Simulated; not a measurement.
T-carbon (space group Fd-3m, No. 227; C on 32e) at seven volumes, DFT-PBE with PAW potentials, atoms relaxed in a fixed cubic cell at each. One row is withheld.

```json
[
 {"V (Å³/atom)": "12.061", "P (GPa)": "17.98", "gap on the k-mesh (eV)": "2.12"},
 {"V (Å³/atom)": "12.458", "P (GPa)": "11.10", "gap on the k-mesh (eV)": "2.21"},
 {"V (Å³/atom)": "12.856", "P (GPa)": "5.15", "gap on the k-mesh (eV)": "2.24"},
 {"V (Å³/atom)": "13.254", "P (GPa)": "-0.01", "gap on the k-mesh (eV)": "2.28"},
 {"V (Å³/atom)": "13.651", "P (GPa)": "-4.47", "gap on the k-mesh (eV)": "2.32"},
 {"V (Å³/atom)": "14.049", "P (GPa)": "?", "gap on the k-mesh (eV)": "?"},
 {"V (Å³/atom)": "14.446", "P (GPa)": "-11.65", "gap on the k-mesh (eV)": "2.41"}
]
```

Problem. Fit the shown pressures and predict the withheld one.

Solution. P = (3/2)B₀(x^(7/2) − x^(5/2))[1 + (3/4)(B′ − 4)(x − 1)] with x = (V₀/V)^(2/3). Least squares on the six rows gives V₀ = 13.253 Å³/atom, B₀ = 159 GPa, B′ = 3.81. At V = 14.049, x = 0.9619 and P = -8.30 GPa. The run itself gave -8.33 GPa.

Problem. Do the same for the gap.

Solution. A parabola in y = ln(V/V₀) gives E_g = 2.29 + (1.5)y + (-1)y² eV; at y = 0.0583 that is 2.37 eV. The run gave 2.37 eV.

The start of the workflow was typed in or built on a structure type. It is not diamond, which has the same space group: in T-carbon a C₄ tetrahedron takes the place of each atom of diamond. The cell was relaxed with PBE under the symmetry of its start; whether a distortion lowers the energy is not shown.

Potentials: the later of the program's two PAW sets.
